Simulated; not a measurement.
How far is this TaGe₃ from the hull?

Method: DFT PBE, scalar-relativistic, plane waves, PAW. All cells share a 420 eV cutoff and Γ-centred k meshes spaced at most about 0.3 Å⁻¹ (about 0.25 or finer for metals, 2π included). No spin polarisation.

Energies over the elements count from the elements' standard structures at the same level, with no fitted energy shifts.

These are static total energies at zero pressure. Spin–orbit coupling, which can matter for Ta, is left out.

The competitors are the elements and 3 reference phases of this chemical system (from databases or known types: Ta3Ge, Ta5Ge3, TaGe2), relaxed at the same level; other known phases may be missing.

The candidate was reached from: Al3Ga type (Pm-3m).

```yaml
crystal:
  lattice:
    - [4.12444, 0.00000, 0.00000]
    - [0.00000, 4.12444, 0.00000]
    - [0.00000, 0.00000, 4.12444]
  atoms:
    - { symbol: Ta, position: [0.00000, 0.00000, 0.00000] }
    - { symbol: Ge, position: [0.00000, 0.50000, 0.50000] }
    - { symbol: Ge, position: [0.50000, 0.00000, 0.50000] }
    - { symbol: Ge, position: [0.50000, 0.50000, 0.00000] }
```

The lowest competing mixture at this composition:

| phase | space group | source | share of atoms | ΔE_f (eV/atom) |
| --- | --- | --- | --- | --- |
| Ge | - | element | 0.2500 | -0.0032 |
| TaGe2 | P6_222 (No. 180) | COD | 0.7500 | -0.222 |

The lowest database cell of Ge (-0.0032) lies slightly below the reference, hence the non-zero entry.

**Question.** What are the hull's energy here, the candidate's formation energy and its margin?

**Answer.** The hull lies at -0.167 eV/atom, the weighted sum of the last column. The candidate has 0.398 eV/atom, which is 0.57 eV/atom above it. The candidate matches no cell in the subsets of the Crystallography Open Database and the Materials Project at hand. The margin is far too high for a likely synthesis. It has the Cu3Au (L1_2) type.
